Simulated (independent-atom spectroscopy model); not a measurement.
Electron backscattering and penetration of La₇Pt₃

Material: La₇Pt₃, density 8.433 g/cm³ (from a DFT-relaxed cell). Monte Carlo simulation with 6000 electron tracks, free-atom Dirac elastic cross sections and the Joy-Luo stopping power; no straggling, secondaries or channelling.

Input settings:

```yaml
task: "sem"
elements: ["La", "Pt"]
counts: [7, 3]
density: 8.433   # g/cm^3
beam_energy: [2, 3, 25]   # keV
tilt: 30   # deg
```

Beam tilt 30° from the normal.

```
beam (keV)  backscatter coefficient  mean exit energy / beam energy  depth holding 99 % of tracks (nm)  median deposition depth (nm)  radius holding 90 % of exits (nm)
         2                     0.46                            0.72                                 44                            11                                 20
         3                     0.45                            0.74                                 71                            19                                 35
        25                     0.49                            0.79                               1600                           460                                850
```

Run: 1.0 s of CPU time on 1 thread of Intel(R) Xeon(R) Processor @ 2.60GHz (shared host), peak memory 0.87 GiB.
